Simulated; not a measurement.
Ti3AlC2:
```cif
data_C4Al2Ti6
_chemical_formula_sum 'Ti6 Al2 C4'
_space_group_name_H-M_alt 'P63/mmc'
_space_group_IT_number 194
_space_group_name_Hall '-P 6c 2c'
_cell_length_a 3.05064
_cell_length_b 3.05064
_cell_length_c 18.49587
_cell_angle_alpha 90.000
_cell_angle_beta 90.000
_cell_angle_gamma 120.000
loop_
_atom_site_label
_atom_site_type_symbol
_atom_site_symmetry_multiplicity
_atom_site_Wyckoff_symbol
_atom_site_fract_x
_atom_site_fract_y
_atom_site_fract_z
_atom_site_occupancy
Ti1 Ti 4 f 0.66667 0.33333 0.12689 1
Ti2 Ti 2 a 0.00000 0.00000 0.00000 1
Al1 Al 2 b 0.00000 0.00000 0.25000 1
C1 C 4 f 0.33333 0.66667 0.06919 1
```

Relaxed at zero pressure with plane-wave PAW PBEsol.

**Question.** The volume is lowered by 6 % and shape and atoms relax at that volume. What pressure results, and how do the axes share the change?

**Answer.** 11.8 GPa; a -1.9 %, b -1.9 %, c -2.4 %; the energy rises by 26 meV/atom.

**Question.** Give the new structure.

**Answer.** 
Space group P6₃/mmc (No. 194); a = b = 2.993 Å, c = 18.060 Å, α = β = 90.00°, γ = 120.00°

```tsv
atom	site	symmetry	x	y	z
Ti	4f	3m.	0.6667	0.3333	0.1291
Ti	2a	-3m.	0.0000	0.0000	0.0000
Al	2b	-6m2	0.0000	0.0000	0.2500
C	4f	3m.	0.3333	0.6667	0.0699
```

The phase is kept; no other phase was compared at this pressure.

Space group P6_3/mmc. The workflow started from a Materials Project entry (that database holds measured and hypothetical structures alike); the Crystallography Open Database files this formula in space group No. 194, but the cells were not matched. Its standing as an ambient phase is unchecked. The PBEsol relaxation kept the symmetry of its start; whether a distortion lowers the energy is not shown. The run is not spin-polarised.

Potentials: the earlier of the program's two PAW sets. The files were generated under PBE; for other functionals the program regenerates the frozen cores, and for LDA and PBEsol the local potential too.
